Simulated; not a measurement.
An unreduced description of a crystal follows.

```cif
data_Be2
_chemical_formula_sum 'Be2'
_space_group_name_H-M_alt 'P 1'
_space_group_IT_number 1
_cell_length_a 4.89893
_cell_length_b 3.46407
_cell_length_c 5.99994
_cell_angle_alpha 30.000
_cell_angle_beta 65.905
_cell_angle_gamma 45.000
loop_
_space_group_symop_operation_xyz
  'x, y, z'
loop_
_atom_site_label
_atom_site_type_symbol
_atom_site_fract_x
_atom_site_fract_y
_atom_site_fract_z
_atom_site_occupancy
Be1 Be 0.50291 0.27739 0.06297 1
Be2 Be 0.25291 0.77739 0.56297 1
```

### Question
Determine the space group and list the independent atoms.

### Answer
Cubic, point group m-3m, Pearson symbol cF8, diamond structure; the primitive cell holds 2 atoms. Sites, in one of the equivalent choices of origin:

Space group Fd-3m, origin choice 1 (No. 227); a = 4.8989 Å, b = 4.8989 Å, c = 4.8989 Å, α = 90.00°, β = 90.00°, γ = 90.00°

```
atom  site  symmetry       x       y       z
----  ----  --------  ------  ------  ------
Be      8a      -43m  0.0000  0.0000  0.0000
```

Cell and atoms are relaxed ones (PBE, not spin-polarised, no dispersion term). The cell is a decorated prototype, which may or may not be a known phase. (spglib and pymatgen; tolerance 0.01 Å.)
